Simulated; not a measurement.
Fe3Ge2:
```
Fe3Ge2
1.0
    4.00137     0.00000     0.00000
   -2.00069     3.46529     0.00000
    0.00000     0.00000     4.95292
Fe Ge
3 2
Direct
  0.00000   0.00000   0.74321
  0.00000   0.00000   0.25679
  0.66667   0.33333   0.00000
  0.66667   0.33333   0.50000
  0.33333   0.66667   0.00000
```
The run started spin-polarised and ended ferromagnetic, with small opposite moments on Ge.

Relaxed with r²SCAN.

### Question
Tabulate the valence density and the electron localisation function along the shortest Fe–Fe contact (2.41 Å), the unnamed program at the r²SCAN level (PAW).

### Answer


```
distance from Fe (Å)  density (e/Å³)   ELF
--------------------  --------------  ----
0.24                           24.18  0.81
0.36                           15.32  0.71
0.48                            8.47  0.57
0.60                            4.21  0.44
0.72                            1.89  0.32
0.84                            0.87  0.24
0.96                            0.56  0.22
1.08                            0.45  0.27
1.20                            0.41  0.31
1.33                            0.45  0.27
1.45                            0.56  0.22
1.57                            0.87  0.24
1.69                            1.89  0.32
1.81                            4.21  0.44
1.93                            8.47  0.57
2.05                           15.32  0.71
2.17                           24.18  0.81
```

The density is the valence pseudo-density with augmentation charge, so density and ELF within about 1 Å of a nucleus are not all-electron values.

Space group P-6m2. The first step of the workflow began from a Materials Project structure, measured or hypothetical; the Crystallography Open Database copy checked does not list it. Its standing as an ambient phase is unchecked. The cell was relaxed with r²SCAN under the symmetry of its start; its stability against distortions is not shown here. Magnetic state: ferromagnetic, the only order run, not a proven ground state. Other orbital occupations within this spin state were not tried. For itinerant 3d metals, meta-GGAs of the SCAN family and hybrids are commonly reported to give too large moments.

Potentials: the later of the program's two PAW sets.
